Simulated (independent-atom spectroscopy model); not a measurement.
## NaSb: calculated X-ray and electron spectroscopy data

Density 4.033 g/cm³ (from a cell in the Crystallography Open Database); formula mass 145 g/mol; mass fractions Na 15.9 %, Sb 84.1 %.

**Electron-excited X-ray lines.** Line intensities are computed for a thin foil, without absorption or detector efficiency. Only a fixed set of main lines is modelled (Kα, Kβ; from Sc Lℓ, Lη, Lα, Lβ1-4,6,15, Lγ1-3; from Gd Mα and Mβ, which are rough), and Siegbahn partners within 80 eV are merged at their weighted mean. Lines under 0.5 % are left out.

Conditions: 120 keV beam, spectrum up to 40 keV.

```
energy (keV)  assignment  relative intensity
       1.041    Na Kα1,2                69.6
       3.188       Sb Lℓ                 3.8
       3.437       Sb Lη                 1.2
       3.604    Sb Lα1,2               100.0
       3.844      Sb Lβ1                43.6
       3.915    Sb Lβ3,4                16.7
       3.980      Sb Lβ6                0.78
       4.101   Sb Lβ2,15                12.6
       4.349      Sb Lγ1                 5.6
       4.600    Sb Lγ2,3                 3.4
      26.111      Sb Kα2                 6.8
      26.359      Sb Kα1                12.8
      29.710    Sb Kβ1,3                 3.6
      30.393      Sb Kβ2                0.70
```

**Photoelectron survey.** Simulated without chemical shifts from Dirac-Slater cross sections, dipole angular factors and TPP-2M paths; analyser transmission is flat. The TPP-2M gap parameter is set to 0, which shortens the paths if the solid is an insulator. Listed are full shells bound by more than 14 eV, with kinetic energy above 150 eV and area above 1 % of the strongest (a doublet is listed only if both partners pass the cuts on binding and kinetic energy, and then whole if its stronger partner passes 1 %); Auger lines and the 2s levels of N, O and F are left out, and shallow levels are bands in real solids.

Conditions: photon energy 1486.7 eV, 54.7° between source and analyser.

Peaks as binding energy (eV) (assignment, relative intensity): 30.5 (Na 2p, 1.7), 32.1 (Sb 4d5/2, 15.9), 33.3 (Sb 4d3/2, 11.0), 63.5 (Na 2s, 3.6), 95.6 (Sb 4p, 23.8), 153.2 (Sb 4s, 6.8), 528.2 (Sb 3d5/2, 100.0), 537.5 (Sb 3d3/2, 68.6), 766.4 (Sb 3p3/2, 49.6), 812.7 (Sb 3p1/2, 22.9), 940.0 (Sb 3s, 14.0), 1070.8 (Na 1s, 29.2).

**Core-loss edges.** Simulated for a thin specimen: atoms × partial cross section (first Born approximation, Dirac-Hartree-Slater continuum), single scattering, no white lines or giant resonances. Listed are K, p, d and f edges from 35 to 3200 eV; where a pair is split by more than 0.35 of the window only the lower edge is given, and overlap of windows is ignored.

Conditions: 100 keV beam, collection semi-angle 20 mrad, window 50 eV.

```
edge (eV)  assignment  relative intensity  cross section (b)
       96     Sb N2,3               100.0              23500
      528     Sb M4,5                30.8               7220
      766       Sb M3                 2.1                482
     1071        Na K                0.90                211
```

**X-ray fluorescence.** Simulated primary fluorescence of a thick homogeneous sample (Sherman equation, xraylib cascade cross sections); no secondary enhancement or detector response. Only a fixed set of main lines is modelled (Kα, Kβ; from Sc Lℓ, Lη, Lα, Lβ1-4,6,15, Lγ1-3; from Gd Mα and Mβ, which are rough), and Siegbahn partners within 80 eV are merged at their weighted mean. Lines under 1 keV or 0.3 % are left out.

Conditions: 15 keV photons, incidence 90°, take-off 30° from the surface.

```tsv
energy (keV)	assignment	relative intensity	depth (μm)
3.188	Sb Lℓ	2.8	2.2
3.437	Sb Lη	1.3	2.7
3.604	Sb Lα1,2	100.0	3.0
3.844	Sb Lβ1	61.2	3.5
3.915	Sb Lβ3,4	41.3	3.6
3.980	Sb Lβ6	0.98	3.8
4.101	Sb Lβ2,15	17.2	4.1
4.349	Sb Lγ1	3.9	1.7
4.600	Sb Lγ2,3	3.4	1.5
```

The depth is the 1/e sampling depth of each line in this geometry.
